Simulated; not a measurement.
ZrMnF6:
```
ZrMnF6
1.0
    0.00000     4.11653     4.11653
    4.11653     0.00000     4.11653
    4.11653     4.11653     0.00000
Zr Mn F
1 1 6
Direct
  0.50000   0.50000   0.50000
  0.00000   0.00000   0.00000
  0.74466   0.25534   0.25534
  0.25534   0.74466   0.74466
  0.25534   0.74466   0.25534
  0.74466   0.25534   0.74466
  0.25534   0.25534   0.74466
  0.74466   0.74466   0.25534
```
The run started spin-polarised and ended ferromagnetic.

Relaxed with r²SCAN.

**Question.** Map the spin density (μB/Å³) on the plane through (0.500, 0.500, 0.500) spanned by u = [1, 0, 0] and v = [0, 1, -1] in lattice vectors, from r²SCAN in a plane-wave PAW code.

**Answer.** x is the fraction of u, y of v (the angle between them is 90°; rows are the nearest grid lines); atoms in the plane: Zr at (0.00, 0.00), Mn at (0.50, 0.50), F at (0.76, 0.24), F at (0.24, 0.76), F at (0.76, 0.76), F at (0.24, 0.24).
```
y \ x   0.000  0.103  0.172   0.276   0.379  0.448  0.552   0.621   0.724  0.828  0.897   1.00
------  -----  -----  -----  ------  ------  -----  -----  ------  ------  -----  -----  -----
1.00    0.007  0.006  0.003   0.001   0.000  0.000  0.000   0.000   0.001  0.003  0.006  0.007
0.931   0.006  0.010  0.004   0.001   0.000  0.000  0.000   0.000   0.001  0.004  0.010  0.006
0.862   0.004  0.007  0.007   0.004   0.000  0.000  0.000   0.000   0.004  0.007  0.007  0.004
0.759   0.001  0.003  0.015   0.098  -0.001  0.007  0.007  -0.001   0.098  0.015  0.003  0.001
0.690   0.000  0.001  0.009   0.041   0.008  0.067  0.067   0.008   0.041  0.009  0.001  0.000
0.621   0.000  0.000  0.000  -0.001   0.128  0.513  0.513   0.128  -0.001  0.000  0.000  0.000
0.552   0.000  0.000  0.000   0.022   0.513   3.33   3.33   0.513   0.022  0.000  0.000  0.000
0.448   0.000  0.000  0.000   0.022   0.513   3.33   3.33   0.513   0.022  0.000  0.000  0.000
0.379   0.000  0.000  0.000  -0.001   0.128  0.513  0.513   0.128  -0.001  0.000  0.000  0.000
0.310   0.000  0.001  0.009   0.041   0.008  0.067  0.067   0.008   0.041  0.009  0.001  0.000
0.241   0.001  0.003  0.015   0.098  -0.001  0.007  0.007  -0.001   0.098  0.015  0.003  0.001
0.138   0.004  0.007  0.007   0.004   0.000  0.000  0.000   0.000   0.004  0.007  0.007  0.004
0.0690  0.006  0.010  0.004   0.001   0.000  0.000  0.000   0.000   0.001  0.004  0.010  0.006
0.000   0.007  0.006  0.003   0.001   0.000  0.000  0.000   0.000   0.001  0.003  0.006  0.007
```

The density is the valence pseudo-density with augmentation charge, so density and ELF within about 1 Å of a nucleus are not all-electron values.

Space group Fm-3m. The first step of the workflow began from a Materials Project structure, measured or hypothetical; the Crystallography Open Database copy checked does not list it. Its standing as an ambient phase is unchecked. Symmetry was held in the r²SCAN relaxation; whether a distortion lowers the energy is not shown. The final state is ferromagnetic, chosen from 3 collinear starts compared on coarse meshes (ties went to the first, and starts can fall back to one state), not a proven ground state. Other orbital occupations within this spin state were not tried. No Hubbard U is applied.

Potentials: the later of the program's two PAW sets.
